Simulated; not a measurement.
BaF$_{2}$:
```
CELL_PARAMETERS angstrom
      0.00000     3.12321     3.12321
      3.12321     0.00000     3.12321
      3.12321     3.12321     0.00000
ATOMIC_POSITIONS crystal
  Ba 0.00000 0.00000 0.00000
  F  0.25000 0.25000 0.25000
  F  0.75000 0.75000 0.75000
```

Relaxed with PBE.

Question: Give charges and volumes of the independent atoms from Bader basins, PBE (plane waves, PAW).

Answer: 

| atom | Bader charge (e) | Bader volume (Å³) |
|---|---|---|
| Ba1 | +1.69 | 24.6 |
| F2 | -0.84 | 17.0 |

The volumes of one Ba and two F add up to slightly less than the cell's 60.9 Å³: a small part of the cell is assigned to no atom.

Space group Fm-3m (fluorite). Symmetry was held in the PBE relaxation. Scalar-relativistic: spin–orbit coupling is off unless named, which matters more the heavier the elements.

Potentials: the later of the program's two PAW sets.
